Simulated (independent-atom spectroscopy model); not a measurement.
## Ion backscattering of Sm₂VFeO₆

Material: Sm₂VFeO₆, density 6.916 g/cm³ (from a DFT-relaxed cell). Calculated for a thin film: kinematic factor at the mean atomic weight, Rutherford cross section in the laboratory frame with L'Ecuyer screening, area = atoms × cross section. Energy loss, isotope splitting and nuclear resonances are left out, resolution is ideal, and atoms about as light as the ion give no peak.

Conditions: 2 MeV ⁴He ions, scattering angle 160°.

| energy (keV) | assignment | relative intensity | kinematic factor | cross section (b/sr) |
| --- | --- | --- | --- | --- |
| 742 | O | 4.5 | 0.3708 | 0.0780 |
| 1474 | V | 6.9 | 0.7368 | 0.718 |
| 1514 | Fe | 8.8 | 0.7569 | 0.919 |
| 1804 | Sm | 100.0 | 0.9019 | 5.22 |

Q: How do the shares of the listed intensity compare with the atomic fractions?

A: Sm: 83.2 % of the intensity, 20.0 % of the atoms; Fe: 7.3 % of the intensity, 10.0 % of the atoms; V: 5.7 % of the intensity, 10.0 % of the atoms; O: 3.7 % of the intensity, 60.0 % of the atoms. The Rutherford cross section grows roughly as Z².
